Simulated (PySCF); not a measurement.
C4H6O4Zn (SMILES CC1[O][Zn]2([O]C(C)=[O]->2)<-[O]=1): properties at several levels of theory

```tsv
quantity	value	level	conditions
highest occupied level	-7.87 eV	B3LYP/def2-SVP, PySCF	[1]
highest occupied level	-9.99 eV	M06-2X/def2-SVP, PySCF	[2]
highest occupied level	-6.47 eV	PBE/def2-SVP, PySCF	[2]
orbital gap	7.37 eV	B3LYP/def2-SVP, PySCF	[1]
orbital gap	10.29 eV	M06-2X/def2-SVP, PySCF	[2]
orbital gap	5.36 eV	PBE/def2-SVP, PySCF	[2]
```

[1] gas phase, geometry B3LYP-D3(BJ)/def2-SVP. [2] gas phase, geometry PBE-D3(BJ)/def2-SVP.

Levels differ between rows, so values are not all on one footing.
